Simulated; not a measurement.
A run. Input:

Input:
```yaml
crystal:
  lattice:
    - [-1.5957537519, 1.5957537519, 3.9086616439]
    - [1.5957537519, -1.5957537519, 3.9086616439]
    - [1.5957537519, 1.5957537519, -3.9086616439]
  atoms:
    - { symbol: Mo, position: [0.0, 0.0, 0.0] }
    - { symbol: Si, position: [0.3353186, 0.3353186, 0.0] }
    - { symbol: Si, position: [0.6646814, 0.6646814, 0.0] }
kpoints:
  mp_grid: { grid: [18, 18, 18] }
basis: { xc_grid: 2 }
hamiltonian:
  xc: pbesol
  pseudopotentials: { kind: paw }
scf:
  occupations: { method: gaussian, width: 0.05 }
relax:
  f_tol: 0.002
  max_steps: 60
  cell: { stress_tol: 0.015 }
output: { eigenvalues: true }
```

Output (shortened):

```
Pseudopotential: Mo, paw, valence charge 14
Pseudopotential: Si, paw, valence charge 4
Functional definition: PBEsol
Crystal: 3 atoms, lattice volume = 39.813 Å³
Basis set: ecut = 420 eV, 769 PW (Γ), exchange–correlation on 64×64×64 points (8 copies of the dense FFT grid, shifted against one another)
Bands: 15, of which v1, the nominal top of the filled ones, is band 11 counted from 1 (10 counted from 0)
Symmetry: 16 space group operations
Space group: I4/mmm (ITA 139), of the structure as read, at distance tolerance 3.4e-5 Å
k-points: 480 of 5832
SCF iter   1: F=—  HF=-6142.268703 eV  |F-HF|=—  |Δ(HF+E_count)|=         —  Δρ=5.28e-3  dr2=8.11e-3  ethr=1.77e-3  ⟨swp⟩=5.4  Hψ=41619  notcnv=0
preconditioner: auto → Kerker (q_TF=auto, 2.471 Å⁻¹)
SCF iter   2: F=—  HF=-6142.267191 eV  |F-HF|=—  |Δ(HF+E_count)|=   1.51e-3  Δρ=2.65e-3  dr2=1.88e-3  ethr=3.69e-5  ⟨swp⟩=1.3  Hψ=11438  notcnv=0
SCF iter   3: F=—  HF=-6142.266764 eV  |F-HF|=—  |Δ(HF+E_count)|=   4.27e-4  Δρ=6.34e-4  dr2=1.79e-4  ethr=8.53e-6  ⟨swp⟩=2.1  Hψ=12041  notcnv=0
SCF iter   4: F=—  HF=-6142.266719 eV  |F-HF|=—  |Δ(HF+E_count)|=   4.48e-5  Δρ=1.28e-4  dr2=6.13e-6  ethr=8.15e-7  ⟨swp⟩=2.6  Hψ=10769  notcnv=0
SCF iter   5: F=—  HF=-6142.266715 eV  |F-HF|=—  |Δ(HF+E_count)|=   3.69e-6  Δρ=2.12e-5  dr2=1.62e-7  ethr=2.79e-8  ⟨swp⟩=2.1  Hψ=10054  notcnv=0
SCF iter   6: F=-6142.266715 eV  HF=-6142.266715 eV  |F-HF|=1.09e-9  |Δ(HF+E_count)|=   2.19e-8  Δρ=2.98e-6  dr2=2.65e-9  ethr=4.55e-10  ⟨swp⟩=4.8  Hψ=28943  notcnv=0
SCF 1 converged in 6 iterations: F = -6142.266715 eV  dr2 = 2.65e-9
relax step   1: F+E_penalty+E_count = -6142.26671535 eV  Δ(F+E_penalty+E_count) = +0.000e0 eV  max|allowed force component| = 3.942e-2 eV/Å  Δτ_max = 0.0000 Å  P = -0.031 GPa  Ω = 39.813 Å³  (6 SCF iters, dr2 threshold 1.00e-7 eV, accepted)
Crystal: 3 atoms, lattice volume = 39.795 Å³
iter 1 solved again at ethr=2.79e-8 eV; its pass at ethr=3.10e-3 eV (dr2=6.13e-6 eV) is discarded
SCF iter   1: F=—  HF=-6142.266819 eV  |F-HF|=—  |Δ(HF+E_count)|=         —  Δρ=1.54e-4  dr2=7.11e-6  ethr=2.79e-8  ⟨swp⟩=2.2  Hψ=43213  notcnv=0
preconditioner: auto → Kerker (q_TF=auto, 2.472 Å⁻¹)
SCF iter   2: F=—  HF=-6142.266815 eV  |F-HF|=—  |Δ(HF+E_count)|=   4.06e-6  Δρ=7.94e-5  dr2=1.70e-6  ethr=2.79e-8  ⟨swp⟩=1.9  Hψ=8780  notcnv=0
SCF iter   3: F=—  HF=-6142.266815 eV  |F-HF|=—  |Δ(HF+E_count)|=   5.84e-7  Δρ=2.10e-5  dr2=2.26e-7  ethr=7.72e-9  ⟨swp⟩=2.2  Hψ=11924  notcnv=0
SCF iter   4: F=-6142.266814 eV  HF=-6142.266814 eV  |F-HF|=3.12e-9  |Δ(HF+E_count)|=   6.05e-8  Δρ=4.24e-6  dr2=5.91e-9  ethr=4.49e-10  ⟨swp⟩=4.0  Hψ=23026  notcnv=0
SCF 2 converged in 4 iterations: F = -6142.266814 eV  dr2 = 5.91e-9
relax step   2: F+E_penalty+E_count = -6142.26681445 eV  Δ(F+E_penalty+E_count) = -9.909e-5 eV  max|allowed force component| = 8.810e-3 eV/Å  Δτ_max = 0.0015 Å  P = +0.016 GPa  Ω = 39.795 Å³  energy of the carried Pulay correction = +3.915e-6 eV  (4 SCF …
Crystal: 3 atoms, lattice volume = 39.799 Å³
iter 1 solved again at ethr=1.41e-8 eV; its pass at ethr=3.10e-3 eV (dr2=3.10e-6 eV) is discarded
SCF iter   1: F=—  HF=-6142.266825 eV  |F-HF|=—  |Δ(HF+E_count)|=         —  Δρ=6.55e-5  dr2=3.88e-6  ethr=1.41e-8  ⟨swp⟩=2.0  Hψ=43060  notcnv=0
preconditioner: auto → Kerker (q_TF=auto, 2.472 Å⁻¹)
SCF iter   2: F=—  HF=-6142.266822 eV  |F-HF|=—  |Δ(HF+E_count)|=   3.15e-6  Δρ=3.50e-5  dr2=1.09e-6  ethr=1.41e-8  ⟨swp⟩=1.7  Hψ=8513  notcnv=0
SCF iter   3: F=—  HF=-6142.266822 eV  |F-HF|=—  |Δ(HF+E_count)|=   3.69e-7  Δρ=1.25e-5  dr2=1.63e-7  ethr=4.96e-9  ⟨swp⟩=2.3  Hψ=10274  notcnv=0
SCF iter   4: F=-6142.266822 eV  HF=-6142.266822 eV  |F-HF|=6.95e-10  |Δ(HF+E_count)|=   4.34e-8  Δρ=2.50e-6  dr2=1.71e-9  ethr=6.63e-11  ⟨swp⟩=3.0  Hψ=28871  notcnv=0
SCF 3 converged in 4 iterations: F = -6142.266822 eV  dr2 = 1.71e-9
relax step   3: F+E_penalty+E_count = -6142.26682190 eV  Δ(F+E_penalty+E_count) = -7.450e-6 eV  max|allowed force component| = 3.771e-4 eV/Å  Δτ_max = 0.0005 Å  P = -0.009 GPa  Ω = 39.799 Å³  energy of the carried Pulay correction = +3.024e-6 eV  (4 SCF …
Crystal: 3 atoms, lattice volume = 39.799 Å³
iter 1 solved again at ethr=2.90e-8 eV; its pass at ethr=3.10e-3 eV (dr2=6.38e-6 eV) is discarded
SCF iter   1: F=—  HF=-6142.266821 eV  |F-HF|=—  |Δ(HF+E_count)|=         —  Δρ=2.49e-6  dr2=1.64e-9  ethr=2.90e-8  ⟨swp⟩=3.2  Hψ=62567  notcnv=0
preconditioner: auto → Kerker (q_TF=auto, 2.472 Å⁻¹)
SCF iter   2: F=—  HF=-6142.266819 eV  |F-HF|=—  |Δ(HF+E_count)|=   2.33e-6  Δρ=1.49e-6  dr2=7.08e-10  ethr=7.48e-12  ⟨swp⟩=2.2  Hψ=11526  notcnv=0
SCF iter   3: F=—  HF=-6142.266819 eV  |F-HF|=—  |Δ(HF+E_count)|=  1.22e-10  Δρ=4.32e-7  dr2=1.25e-10  ethr=3.22e-12  ⟨swp⟩=2.1  Hψ=10197  notcnv=0
SCF iter   4: F=—  HF=-6142.266819 eV  |F-HF|=—  |Δ(HF+E_count)|=  2.00e-11  Δρ=1.53e-7  dr2=8.82e-12  ethr=1.00e-12  ⟨swp⟩=1.2  Hψ=7485  notcnv=0
SCF iter   5: F=-6142.266819 eV  HF=-6142.266819 eV  |F-HF|=9.09e-13  |Δ(HF+E_count)|=  1.82e-12  Δρ=3.04e-8  dr2=2.15e-13  ethr=1.00e-12  ⟨swp⟩=5.0  Hψ=26431  notcnv=0
SCF 4 converged in 5 iterations: F = -6142.266819 eV  dr2 = 2.15e-13
relax step   4: F+E_penalty+E_count = -6142.26681911 eV  Δ(F+E_penalty+E_count) = +2.781e-6 eV  max|allowed force component| = 3.893e-4 eV/Å  Δτ_max = 0.0000 Å  P = -0.009 GPa  Ω = 39.799 Å³  stress off target by 9.44e-3 GPa  SCF on the basis re-selected at …
basis re-selected at this cell: Δ(F+E_penalty+E_count) = +2.781e-6 eV, ΔP =  0.000 GPa vs the last step
the relaxation is at rest under the 16 symmetry operations that the run kept from its start: a minimum is not shown …
SCF converged after 5 iterations
Stability not checked: this state was not tested for a lower state beside it, because too few of the mixer's solves of this state at the end of the SCF gave a …
Free energy (F): -6142.266819 eV
Harris-Foulkes:  -6142.266819 eV  (|F-HF|=9.09e-13)
Internal energy: -6142.266488 eV  (E = F + TS)
E sigma→0 (E₀):  -6142.266654 eV
Entropy (-TS):   -0.000331 eV (-0.110 meV/atom)
Fermi energy:    16.089830 eV
--- Per-component energies (eV) ---
  E_band       = -44.071010
  E_kinetic    = 532.248494
  E_local      = -1144.252436  (includes V_loc(G=0)·N_el)
  E_nonlocal   = 194.885005
  E_hartree    = 426.219843
  E_xc         = -297.047492
  E_vxc        = -329.133711  (∫ρ·V_xc dr)
  E_paw        = -4141.765571  (= ΣΔE_a)
  E_vpaw       = -150.258087  (= ΣTr[D̂ρ^β])
  E_aug_tail   = 0.000042  (compensation charges beyond the density's cutoff)
  E_ewald      = -1712.826795
  E_core_change = 0.272421  (= ΣΔE_core)
  E_smearing   = -0.000331  (= −TS)
  E_closure    = 0.000000  (closes the sum)
  Σ components = -6142.266819   (vs F -6142.266819, Δ=0.00e0)
  [band-id]    e_kinetic+e_local+e_nonlocal+2·e_hartree+e_vxc+e_vpaw+e_augmentation_tail = -44.071006   (vs E_band -44.071010, Δ=3.82e-6)
--- Forces (eV/Å), atoms counted from 1 ---
  atom   1  Mo     0.00000000     0.00000000     0.00000000
  atom   2  Si     0.00000000     0.00000000     0.00038927
  atom   3  Si     0.00000000     0.00000000    -0.00038927
  max |Σ_I F_I| component: 4.86e-17 eV/Å
--- Stress (GPa, compression-positive) ---
       -0.008930       0.000000       0.000000
        0.000000      -0.008930       0.000000
        0.000000       0.000000      -0.009439
  P = ⅓ Tr σ = -0.0091 GPa (-0.091 kbar)
--- Band table (eV; the first three rows and the last of 480) ---
  k-point 0: bands = ["-44.5283", "-18.7158", "-18.6297", "-18.6297", "2.5863", "9.6188", "12.6865", "12.9447", "13.4437", "13.4437", "16.4641", "19.2212", "19.3141", "19.6378", "19.6378"]
  k-point 1: bands = ["-44.5271", "-18.7142", "-18.6378", "-18.6366", "2.6834", "9.7061", "12.2884", "12.9731", "13.1901", "13.8772", "16.0871", "18.9847", "19.4286", "19.5044", "19.6860"]
  k-point 2: bands = ["-44.5238", "-18.7095", "-18.6607", "-18.6564", "2.9700", "9.9504", "11.7468", "12.5795", "13.0611", "14.4584", "15.1898", "18.5172", "19.4396", "19.7504", "19.8009"]
  k-point 479: bands = ["-44.5277", "-18.7417", "-18.6314", "-18.6314", "4.5056", "5.9179", "12.4640", "13.8501", "15.4949", "15.4949", "15.6240", "15.6240", "16.6005", "20.8491", "21.3315"]
--- Relaxed structure (3 steps of the walk, 3 accepted, 1 SCFs on fresh bases) ---
  F+E_penalty+E_count = -6142.26681911 eV   max|allowed force component| = 3.893e-4 eV/Å   (the final SCF, on the basis selected at the relaxed cell)
  cell:  # Å, volume = 39.7987 Å³
    - [-1.595135731127911, 1.595135731127911, 3.910328744452338]
    - [1.595135731127911, -1.595135731127911, 3.910328744452338]
    - [1.595135731127911, 1.595135731127911, -3.910328744452338]
  atoms:
    - { symbol: Mo, position: [0.0, 0.0, 0.0] }
    - { symbol: Si, position: [0.33506094186137525, 0.33506094186137525, 0.0] }
    - { symbol: Si, position: [0.6649390581386246, 0.6649390581386246, 0.0] }
```

Cost: about 90 core-seconds (a rough figure) on shared cores.

The cell was relaxed with PBEsol under the symmetry of its start. No spin polarisation was allowed. Scalar-relativistic: spin–orbit coupling is off unless named, which matters more the heavier the elements.

Potentials: the later of the program's two PAW sets.

The program is a plane-wave DFT code.
